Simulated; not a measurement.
**Electric field gradients in MoWO6**

The cell is a Materials Project structure (computed, not necessarily an observed phase), atoms as given.

```xyz
16
Lattice="5.3645 0.0000 0.0000 0.0000 5.4247 0.0000 -5.3609 0.0000 7.6266" Properties=species:S:1:pos:R:3 pbc="T T T"
Mo    2.6823    0.0000    0.0000
Mo    0.0018    2.7123    3.8133
W    -2.6804    0.0000    3.8133
W     0.0000    2.7123    0.0000
O     1.4887    3.9207    4.0241
O    -4.1655    1.2084    7.4158
O    -1.4851    1.5040    3.6025
O     4.1692    4.2163    0.2108
O    -1.1898    4.2113    3.5963
O     3.8738    1.4989    0.2170
O     1.1934    1.2134    4.0303
O    -3.8702    3.9257    7.4096
O    -0.2967    2.7449    5.7161
O    -2.3802    0.0326    5.7238
O     2.3838    5.3921    1.9028
O     0.3003    2.6797    1.9105
```

Atom numbers follow the list; atoms alike are taken as one site, whose name carries the number of the first.

Level of theory: DFT, r2SCAN, plane waves and PAW, scalar-relativistic, 500 eV cutoff, Γ-centred 6×5×3 k-points, Fermi–Dirac smearing 0.02 eV.

V_zz is the principal component of the electric field gradient with the largest magnitude, η = (V_xx − V_yy)/V_zz and C_Q = eQV_zz/h.

Mo-95: I = 5/2, Q = -22.00 mb; 17O: I = 5/2, Q = -25.58 mb. Quadrupole moments are those of Pyykkö's year-2017 table.

**Question.** What field gradients does the calculation give at each kind of site?

**Answer.** 

```csv
site,atoms (order as listed),first shell,V_zz (10²¹ V/m²),η,C_Q (MHz)
Mo,"1, 2",6 O at 1.93 Å,0.20,0.79,-0.106
W,"3, 4",6 O at 1.93 Å,-0.85,0.57,–
O5,"5, 6, 7, 8","1 Mo at 1.93 Å, 1 W at 1.93 Å, angle 162°",3.39,0.03,-2.10
O9,"9, 10, 11, 12","1 Mo at 1.93 Å, 1 W at 1.93 Å, angle 162°",3.41,0.04,-2.11
O13,"13, 14, 15, 16","1 Mo at 1.93 Å, 1 W at 1.93 Å, angle 162°",3.41,0.02,-2.11
```

At O5, O9 and O13 V_zz points along the line of its two bonds (within 1°) in each case.

W has no stable isotope with a ground-state quadrupole moment in the table, so no C_Q is given.

At this cell the r2SCAN pressure is -11 GPa, so with r2SCAN the cell would shrink if it were relaxed. The entry's cell may itself be off. The largest force is 0.3 eV/Å, so the atoms aren't at the calculated equilibrium and relaxing them would move these values. Without spin–orbit coupling the gradients at and beside W can be off by some per cent, at some sites by more. With a gap of 0.7 eV on this mesh, small gradients can still move by 0.1 × 10²¹ V/m² or more as the k-mesh gets denser.

The run behind this (16 atoms in its input) took 1.7 min of wall time on one thread of Intel Xeon Platinum 8488C (Sapphire Rapids). The command was `dft run input.yaml --threads 1 --pin off --max-ram 2560MiB --backend cpu --events-out ev --progress --plain --runs-dir out`. The host was shared, so the time is rough. The program was a development build.
